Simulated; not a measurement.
Input:

GaCo:
```xyz
6
Lattice="4.8996 0.0000 0.0000 -2.4498 4.2432 0.0000 0.0000 0.0000 4.1420" Properties=species:S:1:pos:R:3 pbc="T T T"
Co    -1.2249     2.1216     0.0000
Co     2.4498     0.0000     0.0000
Co     1.2249     2.1216     0.0000
Ga     2.4498     1.4144     2.0710
Ga     0.0000     2.8288     2.0710
Ga     0.0000     0.0000     0.0000
```
The run is spin-polarised, in the one order tried: ferromagnetic.

This is the r²SCAN-relaxed structure.

Question: All from r²SCAN in a plane-wave PAW code, unless another level is named. Predict the net moment.

Answer: 0.75 μB per atom.

Question: What about the Bader charges?

Answer: Co -0.18, Ga +0.15 to +0.24 e.

Space group P6/mmm. The start of the workflow was typed in or built on a structure type; neither database checked (COD, Materials Project) lists it. COD files the formula under space group No. 221. Its standing as an ambient phase is unchecked. The r²SCAN relaxation kept the symmetry of its start; whether a distortion lowers the energy is not shown. The final state is ferromagnetic, the only order run, not a proven ground state. Other orbital occupations within this spin state were not tried. For itinerant 3d metals, meta-GGAs of the SCAN family and hybrids are commonly reported to give too large moments.

Potentials: the earlier of the program's two PAW sets. The files were generated under PBE; for other functionals the program regenerates the frozen cores, and for LDA and PBEsol the local potential too.
